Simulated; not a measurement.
Input and command of a calculation (plane waves; scalar-relativistic PAW potentials unless the input names others):

```yaml
crystal:
  lattice:
    - [3.6670538303, 0.0, 0.0]
    - [0.0, 3.6670538303, 0.0]
    - [0.0, 0.0, 3.6670538303]
  atoms:
    - { symbol: Mn, position: [0.0, 0.5, 0.5], spin: 0.52 }
    - { symbol: Mn, position: [0.5, 0.0, 0.5], spin: 0.52 }
    - { symbol: Mn, position: [0.5, 0.5, 0.0], spin: 0.52 }
    - { symbol: Mo, position: [0.0, 0.0, 0.0], spin: -0.15 }
basis:
  ecutwfc: 420
kpoints:
  mp_grid: { grid: [12, 12, 12] }
hamiltonian:
  xc: pbe
scf:
  max_iter: 75
output:
  forces: true
  eigenvalues: true
  stress: true
magnetization:
  spin_polarized: true
```

```bash
dft run input.yaml --threads 1 --pin off --max-ram 2560MiB --backend cpu --events-out ev --progress --plain --runs-dir out
```

**Question.** What will the program do with this input?

**Answer.** The program refuses it, because of no occupation method (scf.occupations: {"method": "gaussian", "width": 0.1} → not typed). With the sound run's settings it is accepted.

Abridged log:
```
Error: YAML parse error: `scf.occupations.method` is required: fixed only where the cell keeps a band gap throughout the run, explicit beside scf.occupations.values (under evaluate: without them), else a smearing such as fermi_dirac (scf.occupations.width is optional; its entry in the input reference gives the default)
```